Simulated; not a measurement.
The relaxed structure here is a generated cell of Mg: the first start was made by placing the elements on the sites of a structure type, and the end was not matched to a known phase here, so it may be hypothetical. Known forms of Mg include space group No. 194.

One stationary structure of Mg. Space group Pm-3n (No. 223). Calculation: PBE (plane waves to 420 eV, PAW, scalar-relativistic).

```cif
data_Mg8
_chemical_formula_sum 'Mg8'
_space_group_name_H-M_alt 'Pm-3n'
_space_group_IT_number 223
_space_group_name_Hall '-P 4n 2 3'
_cell_length_a 5.72547
_cell_length_b 5.72547
_cell_length_c 5.72547
_cell_angle_alpha 90.000
_cell_angle_beta 90.000
_cell_angle_gamma 90.000
loop_
_atom_site_label
_atom_site_type_symbol
_atom_site_symmetry_multiplicity
_atom_site_Wyckoff_symbol
_atom_site_fract_x
_atom_site_fract_y
_atom_site_fract_z
_atom_site_occupancy
Mg1 Mg 6 c 0.00000 0.50000 0.25000 1
Mg2 Mg 2 a 0.00000 0.00000 0.00000 1
```

```json
{
  "volume_per_atom": "23.46 Å³",
  "density": "1.72 g/cm³",
  "band_gap": "zero (metallic)",
  "Density of states at the Fermi level": "about 0.39 states/eV/atom (0.05 eV Fermi–Dirac broadening, 8×8×8 k-mesh)",
  "shortest_distances": "Mg–Mg 2.86 Å",
  "k-mesh": "8×8×8"
}
```

Band energies at high-symmetry points (eV from the Fermi level; labels of this space group; no spin-orbit coupling), from −5 eV up to 1.8 eV:

| point | energies |
|---|---|
| Γ | -2.38 -2.38 -2.38 -2.25 -2.25 -2.25 1.49 1.49 1.55 1.55 1.55 |
| X | -1.42 -1.42 -1.28 -1.28 -1.13 -1.13 -1.06 -1.06 |
| M | -4.54 -4.53 -4.53 -4.53 -0.66 -0.31 -0.31 -0.17 -0.13 0.05 0.05 0.50 |
| R | -3.42 -3.42 -3.42 -3.42 -3.42 -3.42 -3.40 -3.40 |

No spin polarisation in the result.

The run could not lose the symmetry of its start; a randomly shaken copy of 8 atoms returns to this structure.

All atoms sit on sites fixed by symmetry, so only the cell could relax.
